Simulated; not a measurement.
GaAs in space group P4_2/mmc (No. 131; Ga on 2c, As on 2e) at seven volumes, plane-wave PAW PBE, shape and atoms relaxed at each. One row is withheld.

```tsv
V (Å³/atom)	P (GPa)
22.505	?
23.247	2.51
23.989	1.15
24.731	0.00
25.473	-0.95
26.215	-1.32
26.957	-1.92
```

Q: Fit the shown pressures and predict the withheld one.

A: P = (3/2)B₀(x^(7/2) − x^(5/2))[1 + (3/4)(B′ − 4)(x − 1)] with x = (V₀/V)^(2/3). Least squares on the six rows gives V₀ = 24.730 Å³/atom, B₀ = 31.8 GPa, B′ = 8.38. At V = 22.505, x = 1.0649 and P = 4.39 GPa. The run itself gave 4.03 GPa. The pressures step unevenly on expansion (-0.95, -1.32, -1.92 GPa), which this smooth curve can't follow. B′ is therefore poorly fixed: it is a parameter of this fit rather than a reliable property of the crystal, and the extrapolation to the smallest volume is rough.

The cell is a constructed one: a structure type filled with these elements; neither database checked (COD, Materials Project) lists it. It is not the phase usual at ambient conditions (space group No. 216). The PBE relaxation kept the symmetry of its start; whether a distortion lowers the energy is not shown.

Potentials: the later of the program's two PAW sets.
